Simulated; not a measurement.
## Understanding AcTlS2 in the NaFeO2-type structure from first principles

Computed with an electronic-structure code (plane waves, PAW, 600 eV cutoff): PBEsol, scalar-relativistic, no spin polarisation, 6×6×6 k-mesh, Gaussian smearing of 0.05 eV. The datasets are the program's generated set soft_2.

The cell came from substitution into a structure type; whether the compound takes it is for experiment to say.

The relaxed structure (symmetry read at 0.01 Å). Symmetry: R-3m, No. 166, trigonal system. The conventional cell has a = 4.379 Å, b = 4.379 Å, c = 21.715 Å, α = 90.00°, β = 90.00°, γ = 120.00°. Around Tl (site symmetry -3m) lie 6 S at 3.26 Å. Around Ac (site symmetry -3m) lie 6 S at 2.97 Å. Around S (site symmetry 3m) lie 3 Ac at 2.97 Å and 3 Tl at 3.26 Å. (Shells end 15 % past the nearest neighbour.)

Results at this level of theory:

```
Volume                                                : 30.05 Å³/atom
Band gap                                              : 2.02 eV
Smallest direct gap                                   : 2.02 eV
f electrons (orthogonalised atomic orbitals)          : Ac 0.55
Formation energy from the elements (0 K, uncorrected) : -1.47 eV/atom
Bulk modulus (Birch–Murnaghan)                        : 42 GPa
Pressure derivative B0′                               : 4.8
```

**Question.** What kind of gap is it?

**Answer.** It is direct, 2.02 eV. Within 0.6 eV of the edges the projected states are 65 % S 3p at the top of the valence band and 49 % Ac 6d at the bottom of the conduction band. The conduction edge mixes several shells, so no single label fits the gap.

**Question.** What fixes the bond lengths?

**Answer.** Shannon's ionic radii give a check on the bond lengths: Tl⁺ with 6 neighbours 1.50 Å + S²⁻ 1.84 Å = 3.34 Å against a computed mean of 3.26 Å; Ac³⁺ with 6 neighbours 1.12 Å + S²⁻ 1.84 Å = 2.96 Å against a computed mean of 2.97 Å. Sums and bonds agree within 3 %, so ion sizes set the bond lengths.

**Question.** How stiff is it, in energy terms?

**Answer.** B0·V0 = 41.7 GPa × 30.00 Å³ = 7.81 eV/atom sets the scale: near the minimum ΔE ≈ ½ B0 V0 x², with x = V/V0 − 1, and a pressure of 0.4 GPa squeezes the volume by about 1 %. At the ends of the curve: x = −3.8 % predicts 5.7 meV/atom and the run gives 6.2; x = +4.2 % predicts 6.8 meV/atom and the run gives 6.3. The lopsidedness is anharmonic: atoms resist being pushed together more than being pulled apart.

Kohn–Sham gaps of semilocal functionals lie under measured ones, often by a third or more. For elements this heavy, spin–orbit coupling would shift levels and gaps; it isn't included here.

Wall time of the runs with 4 atoms in the input, where recorded: PBEsol single point, 14 s; PBEsol fixed-volume relaxation (4 runs), 15 to 17 s each. They ran on 4 threads (processor not recorded). This isn't a like-for-like benchmark. The program was a development build.
